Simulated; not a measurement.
An input:

Input:
```yaml
crystal:
  lattice:
    - [9.3500010715, 0.0, 0.0]
    - [-4.6750005358, 8.0973384534, 0.0]
    - [0.0, 0.0, 4.49]
  atoms:
    - { symbol: W, position: [0.183228, 0.040056, 0.25] }
    - { symbol: Te, position: [0.297357, 0.380549, 0.25] }
    - { symbol: W, position: [0.959944, 0.143172, 0.25] }
    - { symbol: Te, position: [0.619451, 0.916808, 0.25] }
    - { symbol: W, position: [0.856828, 0.816772, 0.25] }
    - { symbol: Te, position: [0.083192, 0.702643, 0.25] }
    - { symbol: W, position: [0.816772, 0.959944, 0.75] }
    - { symbol: Te, position: [0.702643, 0.619451, 0.75] }
    - { symbol: W, position: [0.040056, 0.856828, 0.75] }
    - { symbol: Te, position: [0.380549, 0.083192, 0.75] }
    - { symbol: W, position: [0.143172, 0.183228, 0.75] }
    - { symbol: Te, position: [0.916808, 0.297357, 0.75] }
kpoints:
  mp_grid: { grid: [3, 3, 5] }
basis: { xc_grid: 2 }
hamiltonian:
  xc: pbe
  dispersion: d3bj
  pseudopotentials: { paw: { folder: ./paw }, kind: paw }
scf:
  occupations: { method: gaussian, width: 0.05 }
relax:
  f_tol: 0.02
  max_steps: 150
  cell: {}
output: { eigenvalues: true }
```

Task: How many symmetry operations and irreducible k-points will the run report?

Result: 12 operations, 9 of 45 k-points.

Task: With a cutoff of 420 eV, how many plane waves at Γ?

Result: 6651.

It took about 2.2 core-minutes (a rough figure) on shared server cores.

Space group P6_3/m. The start of the workflow was typed in or built on a structure type; neither database checked (COD, Materials Project) lists it. Whether it is the stable phase at ambient conditions was not checked. The cell was relaxed with PBE+D3(BJ) under the symmetry of its start; whether a distortion lowers the energy is not shown. No spin polarisation was allowed. Scalar-relativistic: spin–orbit coupling is off unless named, which matters more the heavier the elements.

Potentials: the earlier of the program's two PAW sets.

The program is a plane-wave DFT code.
